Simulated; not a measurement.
From formation energies to a reaction energy: Al2InN3

All numbers below come from DFT PBE, scalar-relativistic, plane waves, PAW. All cells share a 420 eV cutoff and Γ-centred k meshes spaced at most about 0.3 Å⁻¹ (2π included). No spin polarisation.

The zero of energy is the elements' standard structures at the same level (N₂ as a molecule); no fitted shifts are applied.

These are static total energies at zero pressure. Weakly bound directions are ill-defined at this level, which has no dispersion term (Al2InN3 P4mm).

A trial structure of Al2InN3 (reached from: Dy2CuAg3 type (P4mm); relaxed: space group P4mm (No. 99), a = 2.991 Å, c = 8.488 Å) has a formation energy of -0.339 eV/atom. At its composition the lowest mixture among the elements and 5 reference phases computed alike (others may be missing) consists of these:

```
       phase   source  ΔE_f (eV/atom)
  In (solid)  element          -0.002
    N2 (gas)  element           0.000
AlN (P6_3mc)      COD          -1.368
```

The lowest database cell of In (-0.002) lies slightly below the reference, hence the non-zero entry.

Question: Write the balanced decomposition and find its energy per atom, per formula unit and per mole of formula units.

Answer: Balancing Al, In and N gives 2 Al2InN3 → 2 In + N2 + 4 AlN. The left side holds 12 atoms, and the products take 2/12 (In), 2/12 (N2) and 8/12 (AlN) of them. The mixture therefore lies at 2/12 × (-0.002) + 2/12 × (0.000) + 8/12 × (-1.368) = -0.912 eV/atom. The reaction energy is -0.912 − (-0.339) = -0.573 eV/atom. Times 6 atoms that is -3.438 eV per Al2InN3, and times 96.485 it is -332 kJ per mole of Al2InN3. Decomposition is downhill, so the trial structure is unstable against this mixture. Entropy of the gas would favour the products further at finite temperature.
